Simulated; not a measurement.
A run. Input:

Input:
```yaml
crystal:
  lattice:
    - [1.76583, -5.36935, 0.0]
    - [1.76583, 5.36935, 0.0]
    - [0.0, 0.0, 4.43186]
  atoms:
    - { symbol: Te, position: [0.639, 0.361, 0.25] }
    - { symbol: Ta, position: [0.918, 0.082, 0.25] }
    - { symbol: Te, position: [0.361, 0.639, 0.75] }
    - { symbol: Ta, position: [0.082, 0.918, 0.75] }
kpoints:
  mp_grid: { grid: [7, 7, 6] }
basis: { xc_grid: 2 }
hamiltonian:
  xc: pbesol
  pseudopotentials: { kind: paw }
scf:
  occupations: { method: gaussian, width: 0.05 }
relax:
  f_tol: 0.02
  max_steps: 150
  cell: {}
output: { eigenvalues: true }
```

Output (shortened):

```
Pseudopotential: Te, paw, valence charge 16
Pseudopotential: Ta, paw, valence charge 13
Functional definition: PBEsol
Crystal: 4 atoms, lattice volume = 84.040 Å³
Basis set: ecut = 420 eV, 1647 PW (Γ), exchange–correlation on 80×80×60 points (8 copies of the dense FFT grid, shifted against one another)
Bands: 35, of which v1, the nominal top of the filled ones, is band 29 counted from 1 (28 counted from 0)
Symmetry: 8 space group operations
Space group: Cmcm (ITA 63), of the structure as read, at distance tolerance 4.4e-5 Å
k-points: 64 of 294
SCF 1 converged in 7 iterations: F = -33415.611436 eV  dr2 = 5.35e-9
relax step   1: F+E_penalty+E_count = -33415.61143580 eV  Δ(F+E_penalty+E_count) = +0.000e0 eV  max|allowed force component| = 2.648e-1 eV/Å  Δτ_max = 0.0000 Å  P = -0.202 GPa  Ω = 84.040 Å³  (7 SCF iters, dr2 threshold 1.00e-7 eV, accepted)
Crystal: 4 atoms, lattice volume = 83.164 Å³
Basis set: ecut = 420 eV, 1611 PW (Γ), exchange–correlation on 80×80×60 points (8 copies of the dense FFT grid, shifted against one another)
SCF 2 converged in 6 iterations: F = -33415.821758 eV  dr2 = 2.19e-7
relax step   2: F+E_penalty+E_count = -33415.82175846 eV  Δ(F+E_penalty+E_count) = -2.103e-1 eV  max|allowed force component| = 4.348e-1 eV/Å  Δτ_max = 0.0393 Å  P = +0.588 GPa  Ω = 83.164 Å³  energy of the carried Pulay correction = +2.431e-4 eV  (6 SCF …
Crystal: 4 atoms, lattice volume = 84.071 Å³
Basis set: ecut = 420 eV, 1621 PW (Γ), exchange–correlation on 80×80×60 points (8 copies of the dense FFT grid, shifted against one another)
SCF 3 converged in 6 iterations: F = -33415.837302 eV  dr2 = 1.42e-7
relax step   3: F+E_penalty+E_count = -33415.83730189 eV  Δ(F+E_penalty+E_count) = -1.554e-2 eV  max|allowed force component| = 3.057e-1 eV/Å  Δτ_max = 0.1000 Å  P = +0.674 GPa  Ω = 84.071 Å³  energy of the carried Pulay correction = -8.514e-6 eV  (6 SCF …
Crystal: 4 atoms, lattice volume = 84.759 Å³
Basis set: ecut = 420 eV, 1631 PW (Γ), exchange–correlation on 80×80×60 points (8 copies of the dense FFT grid, shifted against one another)
SCF 4 converged in 6 iterations: F = -33415.873788 eV  dr2 = 1.13e-7
relax step   4: F+E_penalty+E_count = -33415.87378751 eV  Δ(F+E_penalty+E_count) = -3.649e-2 eV  max|allowed force component| = 2.388e-2 eV/Å  Δτ_max = 0.0407 Å  P = -1.069 GPa  Ω = 84.759 Å³  energy of the carried Pulay correction = -1.976e-4 eV  (6 SCF …
Crystal: 4 atoms, lattice volume = 83.390 Å³
Basis set: ecut = 420 eV, 1603 PW (Γ), exchange–correlation on 80×80×60 points (8 copies of the dense FFT grid, shifted against one another)
SCF 5 converged in 6 iterations: F = -33415.873039 eV  dr2 = 2.31e-8
relax step   5: F+E_penalty+E_count = -33415.87303875 eV  Δ(F+E_penalty+E_count) = +7.488e-4 eV  max|allowed force component| = 1.727e-1 eV/Å  Δτ_max = 0.0073 Å  P = +1.535 GPa  Ω = 83.390 Å³  energy of the carried Pulay correction = +1.803e-4 eV  (6 SCF …
Crystal: 4 atoms, lattice volume = 84.301 Å³
SCF 6 converged in 8 iterations: F = -33415.877607 eV  dr2 = 7.90e-12
relax step   6: F+E_penalty+E_count = -33415.87760707 eV  Δ(F+E_penalty+E_count) = -3.820e-3 eV  max|allowed force component| = 1.990e-3 eV/Å  Δτ_max = 0.0004 Å  P = -0.286 GPa  Ω = 84.301 Å³  energy of the carried Pulay correction = -7.199e-5 eV  (8 SCF iters, accepted)
Crystal: 4 atoms, lattice volume = 84.150 Å³
Basis set: ecut = 420 eV, 1623 PW (Γ), exchange–correlation on 80×80×60 points (8 copies of the dense FFT grid, shifted against one another)
SCF 7 converged in 6 iterations: F = -33415.878229 eV  dr2 = 1.30e-9
relax step   7: F+E_penalty+E_count = -33415.87822916 eV  Δ(F+E_penalty+E_count) = -6.221e-4 eV  max|allowed force component| = 4.164e-3 eV/Å  Δτ_max = 0.0004 Å  P = +0.017 GPa  Ω = 84.150 Å³  energy of the carried Pulay correction = -3.030e-5 eV  (6 SCF …
Crystal: 4 atoms, lattice volume = 84.152 Å³
SCF 8 converged in 6 iterations: F = -33415.878235 eV  dr2 = 3.04e-12
relax step   8: F+E_penalty+E_count = -33415.87823460 eV  Δ(F+E_penalty+E_count) = -5.437e-6 eV  max|allowed force component| = 7.642e-4 eV/Å  Δτ_max = 0.0003 Å  P = +0.003 GPa  Ω = 84.152 Å³  energy of the carried Pulay correction = -3.093e-5 eV  (6 SCF …
Crystal: 4 atoms, lattice volume = 84.152 Å³
Basis set: ecut = 420 eV, 1623 PW (Γ), exchange–correlation on 72×72×64 points (8 copies of the dense FFT grid, shifted against one another)
SCF 9 converged in 6 iterations: F = -33415.878822 eV  dr2 = 2.40e-13
relax step   9: F+E_penalty+E_count = -33415.87882194 eV  Δ(F+E_penalty+E_count) = -5.873e-4 eV  max|allowed force component| = 7.757e-4 eV/Å  Δτ_max = 0.0000 Å  P = +0.004 GPa  Ω = 84.152 Å³  stress off target by 2.60e-2 GPa  SCF on the basis re-selected at …
SCF converged after 6 iterations
Free energy (F): -33415.878822 eV
Harris-Foulkes:  -33415.878822 eV  (|F-HF|=1.46e-11)
Internal energy: -33415.875412 eV  (E = F + TS)
E sigma→0 (E₀):  -33415.877117 eV
Entropy (-TS):   -0.003410 eV (-0.853 meV/atom)
Fermi energy:    16.971124 eV
--- Per-component energies (eV) ---
  E_band       = -586.240621
  E_kinetic    = 1101.486595
  E_local      = -3030.882269  (includes V_loc(G=0)·N_el)
  E_nonlocal   = -579.126399
  E_hartree    = 1768.542253
  E_xc         = -683.613946
  E_vxc        = -620.083770  (∫ρ·V_xc dr)
  E_paw        = -25717.151970  (= ΣΔE_a)
  E_vpaw       = -994.719195  (= ΣTr[D̂ρ^β])
  E_aug_tail   = -0.000079  (compensation charges beyond the density's cutoff)
  E_ewald      = -6276.306520
  E_core_change = 1.176923  (= ΣΔE_core)
  E_smearing   = -0.003410  (= −TS)
  E_closure    = 0.000000  (closes the sum)
  Σ components = -33415.878822   (vs F -33415.878822, Δ=0.00e0)
--- Forces (eV/Å), atoms counted from 1 ---
  atom   1  Te     0.00000000     0.00047873     0.00000000
  atom   2  Ta     0.00000000    -0.00077568     0.00000000
  atom   3  Te     0.00000000    -0.00047873     0.00000000
  atom   4  Ta     0.00000000     0.00077568     0.00000000
  max |Σ_I F_I| component: 1.08e-19 eV/Å
--- Stress (GPa, compression-positive) ---
       -0.000954       0.000000       0.000000
        0.000000      -0.011780       0.000000
        0.000000       0.000000       0.026024
  P = ⅓ Tr σ = 0.0044 GPa (0.044 kbar)
--- Band table (eV; the first three rows and the last of 64) ---
  k-point 0: bands = ["-51.3890", "-51.3318", "-21.0297", "-21.0293", "-21.0241", "-21.0212", "-21.0064", "-21.0039", "-21.0032", "-21.0005", "-20.9942", "-20.9817", "-18.1196", "-18.0958", "-17.9344", "-17.9179", "-17.8402", "-17.5175", "2.2580", "4.5649", …
  k-point 1: bands = ["-51.3852", "-51.3356", "-21.0296", "-21.0292", "-21.0254", "-21.0227", "-21.0053", "-21.0034", "-21.0017", "-21.0003", "-20.9951", "-20.9828", "-18.1283", "-18.1229", "-17.9271", "-17.8660", "-17.8455", "-17.5347", "2.4290", "4.4622", …
  k-point 2: bands = ["-51.3747", "-51.3461", "-21.0293", "-21.0291", "-21.0274", "-21.0257", "-21.0035", "-21.0025", "-21.0005", "-20.9972", "-20.9969", "-20.9862", "-18.1547", "-18.1476", "-17.9079", "-17.8608", "-17.7664", "-17.5856", "2.8984", "4.1137", …
  k-point 63: bands = ["-51.3604", "-51.3604", "-21.0293", "-21.0293", "-21.0254", "-21.0254", "-21.0042", "-21.0042", "-21.0030", "-21.0030", "-20.9918", "-20.9918", "-18.1701", "-18.1701", "-17.8867", "-17.8867", "-17.6530", "-17.6530", "3.9708", "3.9708", …
--- Relaxed structure (8 steps of the walk, 7 accepted, 1 SCFs on fresh bases) ---
  F+E_penalty+E_count = -33415.87882194 eV   max|allowed force component| = 7.757e-4 eV/Å   (the final SCF, on the basis selected at the relaxed cell)
  cell:  # Å, volume = 84.1522 Å³
    - [1.7771162023423364, -5.02193161441246, -6.881095706512816e-18]
    - [1.7771162023423364, 5.02193161441246, -6.881095706512834e-18]
    - [-1.7270095545927938e-17, 0.0, 4.714644401507701]
  atoms:
    - { symbol: Te, position: [0.6371667363546876, 0.36283326364531243, 0.25] }
    - { symbol: Ta, position: [0.9218373678348517, 0.07816263216514857, 0.25] }
    - { symbol: Te, position: [0.36283326364531243, 0.6371667363546876, 0.7500000000000001] }
    - { symbol: Ta, position: [0.07816263216514857, 0.9218373678348517, 0.7500000000000001] }
```

Cost: very roughly 100 core-seconds on shared cores.

The start of the workflow was typed in or built on a structure type; neither database checked (COD, Materials Project) lists it. Whether it is the stable phase at ambient conditions was not checked. The PBEsol relaxation kept the symmetry of its start; its stability against distortions is not shown here. The run is not spin-polarised. Spin–orbit coupling is left out wherever it is not named.

Potentials: the later of the program's two PAW sets.

The program is a plane-wave DFT code.
